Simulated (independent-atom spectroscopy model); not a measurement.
**Photoelectron survey of Li₄H₃ClO₃**

Material: Li₄H₃ClO₃, density 1.442 g/cm³ (from a DFT-relaxed cell). Simulated without chemical shifts from Dirac-Slater cross sections, dipole angular factors and TPP-2M paths; analyser transmission is flat. The TPP-2M gap parameter is set to 0, which shortens the paths if the solid is an insulator. Listed are full shells bound by more than 14 eV, with kinetic energy above 150 eV and area above 1 % of the strongest (a doublet is listed only if both partners pass the cuts on binding and kinetic energy, and then whole if its stronger partner passes 1 %); Auger lines and the 2s levels of N, O and F are left out, and shallow levels are bands in real solids.

Conditions: photon energy 1253.6 eV, 90° between source and analyser.

```
binding energy (eV)  assignment  relative intensity
               18.0       Cl 3s                 2.9
               54.7       Li 1s                 4.1
              200.0    Cl 2p3/2                21.4
              202.0    Cl 2p1/2                10.9
              270.0       Cl 2s                22.3
              532.0        O 1s               100.0
```

Question: How do the shares of the listed intensity compare with the atomic fractions?

Answer: O: 61.8 % of the intensity, 27.3 % of the atoms; Cl: 35.6 % of the intensity, 9.1 % of the atoms; Li: 2.6 % of the intensity, 36.4 % of the atoms. Subshell cross sections and mean free paths differ from peak to peak. No peak is listed for H (not excited, outside the range or under the cut).
